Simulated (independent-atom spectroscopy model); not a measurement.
# X-ray reflectivity of In / WO₃ / GaAs

Model calculation of the specular X-ray reflectivity by Parratt recursion with Névot-Croce roughness and Henke factors; no beam divergence or background; θ is the grazing angle of incidence, not 2θ. Photon energy 8047.8 eV; layers from the top.

| layer | density (g/cm³) | thickness (nm) | roughness of its top (nm) |
| --- | --- | --- | --- |
| In | 6.34 | 4.14 | 0.86 |
| WO₃ | 6.09 | 8.44 | 0.42 |
| GaAs | 5.32 | substrate | 0.11 |

| θ (°) | log₁₀ R |
| --- | --- |
| 0.1 | -0.03 |
| 0.15 | -0.04 |
| 0.2 | -0.06 |
| 0.25 | -0.10 |
| 0.3 | -0.19 |
| 0.35 | -0.70 |
| 0.4 | -1.13 |
| 0.45 | -1.52 |
| 0.5 | -1.78 |
| 0.55 | -1.94 |
| 0.6 | -2.08 |
| 0.65 | -2.26 |
| 0.7 | -2.49 |
| 0.75 | -2.75 |
| 0.8 | -2.98 |
| 0.85 | -3.14 |
| 0.9 | -3.26 |
| 0.95 | -3.40 |
| 1 | -3.62 |
| 1.05 | -3.93 |
| 1.1 | -4.30 |
| 1.15 | -4.51 |
| 1.2 | -4.48 |
| 1.25 | -4.45 |
| 1.3 | -4.54 |
| 1.35 | -4.75 |
| 1.4 | -5.05 |
| 1.45 | -5.24 |
| 1.5 | -5.13 |
| 1.55 | -5.01 |
| 1.6 | -4.99 |
| 1.65 | -5.09 |
| 1.7 | -5.31 |
| 1.75 | -5.69 |
| 1.8 | -6.23 |
| 1.85 | -6.46 |
| 1.9 | -6.20 |
| 1.95 | -6.06 |
| 2 | -6.09 |
| 2.05 | -6.23 |

The reflectivity stays below one half from 0.35° on. Away from its ends the grid shows 3 minima deeper than 0.02 in log₁₀ R, and log₁₀ R is -6.2 at 2.05°.
